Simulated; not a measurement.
Problem. LaCuO2 in space group R-3m (No. 166; La on 3b, Cu on 3a, O on 6c) is relaxed with the unnamed program at the PBE level (PAW). What lattice parameters of the conventional cell result?

Solution. a = 3.866 Å, c = 17.033 Å.

Problem. Give the free coordinates with the occupied sites.

Solution. In one choice of origin and axes:

```
atom  site  symmetry       x       y       z
----  ----  --------  ------  ------  ------
La      3b       -3m  0.0000  0.0000  0.5000
Cu      3a       -3m  0.0000  0.0000  0.0000
O       6c        3m  0.0000  0.0000  0.1065
```

Problem. Is it a metal or does it have a gap at this level?

Solution. A gap of 2.49 eV.

The first step of the workflow began from a Materials Project structure, measured or hypothetical; the Crystallography Open Database files this formula in space group No. 166, but the cells were not matched. Whether it is the stable phase at ambient conditions was not checked. The PBE relaxation kept the symmetry of its start; its stability against distortions is not shown here. No spin polarisation was allowed. No Hubbard U is applied. Scalar-relativistic: spin–orbit coupling is off unless named, which matters more the heavier the elements.

Potentials: the later of the program's two PAW sets.
